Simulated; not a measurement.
Ti (P6/mmm), relaxed and computed with several functionals (plane waves, PAW).

```
functional  a (Å)  c (Å)  V (Å³/atom)
----------  -----  -----  -----------
r²SCAN+D4   4.561  2.820        16.93
r²SCAN      4.569  2.825        17.02
LDA         4.451  2.770        15.84
PBEsol      4.514  2.799        16.47
```

Not the usual ambient phase: Ti, P6/mmm (Ti on 1a, Ti on 2d). All cells were relaxed under the symmetry of their starts (and spin orders); stability against distortions was not tested throughout. Named crystals with no word on spin ran without spin polarisation.

Potentials: the earlier of the program's two PAW sets. The files were generated under PBE; for other functionals the program regenerates the frozen cores, and for LDA and PBEsol the local potential too.

The program is a plane-wave DFT code.
